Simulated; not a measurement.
Input:

MoPt:
Space group Fm-3m (No. 225); a = b = c = 5.182 Å, α = β = γ = 90.00°

| atom | site | symmetry | x | y | z |
|---|---|---|---|---|---|
| Pt | 4a | m-3m | 0.0000 | 0.0000 | 0.0000 |
| Mo | 4b | m-3m | 0.5000 | 0.5000 | 0.5000 |
(The calculation used a cell of 2 atoms; values per cell refer to that cell.)

This is the PBEsol-relaxed structure.

Question: All from PBEsol in a plane-wave PAW code, unless another level is named. Estimate the Debye temperature from the elastic constants.

Answer: 138 K.

Question: What about the highest zone-centre frequency?

Answer: 118 cm⁻¹.

The start of the workflow was typed in or built on a structure type; neither database checked (COD, Materials Project) lists it. Whether it is the stable phase at ambient conditions was not checked. Symmetry was held in the PBEsol relaxation; of distortions, only those at the zone centre were tested. The run is not spin-polarised. Its formation energy is positive at this level, so the cell may be metastable or incomplete. As this level gives no gap, shear constants depend on the k-mesh and smearing (Fermi–Dirac, 0.1 eV here). As this level gives no gap, phonon frequencies hold no LO–TO term and depend on the k-mesh and smearing (Fermi–Dirac, 0.1 eV here). Scalar-relativistic: spin–orbit coupling is off unless named, which matters more the heavier the elements.

Potentials: the earlier of the program's two PAW sets. The files were generated under PBE; for other functionals the program regenerates the frozen cores, and for LDA and PBEsol the local potential too.
